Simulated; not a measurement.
RuW (L1₀ or tetragonal B2, P4/mmm) at seven volumes, PBEsol (plane waves, PAW), shape and atoms relaxed at each. One row is withheld.

| V (Å³/atom) | P (GPa) |
|---|---|
| 13.238 | 38.16 |
| 13.675 | ? |
| 14.111 | 10.75 |
| 14.548 | 0.00 |
| 14.984 | -9.13 |
| 15.421 | -16.88 |
| 15.857 | -23.44 |

Question: Fit the shown pressures and predict the withheld one.

Answer: Third-order Birch–Murnaghan: P = (3/2)B₀(x^(7/2) − x^(5/2))[1 + (3/4)(B′ − 4)(x − 1)] with x = (V₀/V)^(2/3). Least squares on the six rows gives V₀ = 14.548 Å³/atom, B₀ = 328.7 GPa, B′ = 4.38. At V = 13.675, x = 1.0421 and P = 23.30 GPa. The run itself gave 23.36 GPa.

A made-up cell: these elements were put on the sites of a structure type; neither database checked (COD, Materials Project) lists it. Whether it is the stable phase at ambient conditions was not checked. Symmetry was held in the PBEsol relaxation; whether a distortion lowers the energy is not shown. The run is not spin-polarised. Scalar-relativistic: spin–orbit coupling is off unless named, which matters more the heavier the elements.

Potentials: the earlier of the program's two PAW sets. The files were generated under PBE; for other functionals the program regenerates the frozen cores, and for LDA and PBEsol the local potential too.
